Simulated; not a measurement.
Data sheet: YCo₂ (DFT)

YCo₂:
```xyz
6
Lattice="0.0000 3.5263 3.5263 3.5263 0.0000 3.5263 3.5263 3.5263 0.0000" Properties=species:S:1:pos:R:3 pbc="T T T"
Y      0.0000     0.0000     0.0000
Y      1.7632     1.7632     1.7632
Co     2.6448     2.6448     4.4079
Co     2.6448     4.4079     2.6448
Co     4.4079     4.4079     4.4079
Co     4.4079     2.6448     2.6448
```
The run is spin-polarised; directions of the spins, atom by atom: ↓ ↓ ↑ ↑ ↑ ↑.

Space group Fd-3m (No. 227), cubic Laves (MgCu2 type); conventional cell a = b = c = 7.053 Å, α = β = γ = 90.00°.

Method: the unnamed program at the PBEsol level (PAW). The cell and atoms are relaxed at this level. Other levels are named where they apply.

Cell and energy:

```
Item                                                          Result
-----------------------------------------------------  -------------
Volume per atom                                             14.62 Å³
Density                                                   7.83 g/cm³
Formation energy from the elements (no fitted shifts)  -192 meV/atom
```

Electronic structure:

```
Quantity                                                                   Result
------------------------------------  -------------------------------------------
Electronic character                                            metallic (no gap)
Density of states at the Fermi level  1.1 states/eV per atom (mean over ±0.08 eV)
```

Magnetism:

```
Item                       Value
--------------  ----------------
Magnetic order     ferrimagnetic
Net moment      0.57 μB per atom
```

The workflow started from a Materials Project entry (that database holds measured and hypothetical structures alike); the Crystallography Open Database files this formula in space group No. 227, but the cells were not matched. Its standing as an ambient phase is unchecked. The PBEsol relaxation kept the symmetry of its start, which this spin order leaves intact; whether a distortion lowers the energy is not shown. Spin order of the final state: ferrimagnetic, chosen from 4 collinear starts compared on coarse meshes (ties went to the first, and starts can fall back to one state), not a proven ground state. Real YCo₂ is an exchange-enhanced paramagnet with no spontaneous magnetic order, so the ordered moment here is a miss of PBEsol. The references are the lowest solids computed at this level, not always the standard phases. Spin–orbit coupling is left out wherever it is not named.

Potentials: the later of the program's two PAW sets.
